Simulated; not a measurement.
# Hf2Si and its competing phases

All numbers below come from an electronic-structure code, DFT PBE, scalar-relativistic, plane waves, PAW. All cells share a 420 eV cutoff and Γ-centred k meshes spaced at most about 0.3 Å⁻¹ (about 0.25 or finer for metals, 2π included). No spin polarisation.

The zero of energy is the elements' standard structures at the same level; no fitted shifts are applied.

These are static total energies at zero pressure. These runs have no spin–orbit coupling, which can matter for Hf.

The competitors are the elements and 5 reference phases of this chemical system (from databases or known types: Hf2Si, Hf3Si2, Hf5Si3, HfSi, HfSi2), relaxed at the same level; other known phases may be missing.

The candidate was reached from: random cell.

```
Hf Si
1.0
     2.74138   -7.90062    0.00000
     2.74138    7.90062    0.00000
     0.00000    0.00000    2.94115
Hf Si
4 2
Direct
  0.75097 0.75097 0.00000
  0.24902 0.24902 0.00000
  0.68273 0.31727 0.00000
  0.31727 0.68273 0.00000
  0.85083 0.14917 0.00000
  0.14917 0.85083 0.00000
```

Task: Is it stable, and against what?

Result: Not the lowest form: another structure of the same formula lies lower. Its formation energy is 0.197 eV/atom. The lowest competing phase at this composition is this:

```json
{"phase": "Hf2Si", "space group": "I4/mcm (No. 140)", "source": "Materials Project", "share of atoms": "1.0000", "ΔE_f (eV/atom)": "-0.740"}
```

The candidate lies 0.94 eV/atom above this phase. The candidate matches no cell in the subsets of the Crystallography Open Database and the Materials Project at hand. The margin is far too high for a likely synthesis.
